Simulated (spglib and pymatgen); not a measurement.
# TaN: one structure

TaN: hexagonal, a = 2.9399 Å, b = 2.9399 Å, c = 2.8902 Å, α = 90.00°, β = 90.00°, γ = 120.00°.

Q: Give the spacings of the planes (0 3 -1) and (1 2 -1) and the angle between them.

A: d(0 3 -1) = 0.814 Å, d(1 2 -1) = 0.913 Å, angle between normals 18.3°; both lie in the zone [-1 -1 -3].

Q: Compute d for (-2 3 0) and (232) and their interplanar angle.

A: d(-2 3 0) = 0.962 Å, d(232) = 0.542 Å, angle between normals 66.3°; both lie in the zone [3 2 -6].

Q: Compute d for (110) and (221) and their interplanar angle.

A: d(110) = 1.470 Å, d(221) = 0.712 Å, angle between normals 14.3°; both lie in the zone [1 -1 0].

The structure is the DFT-relaxed one (GGA, GGA+U or r2SCAN) of Materials Project entry mp-1459. By spglib and pymatgen, symprec 0.01 Å.
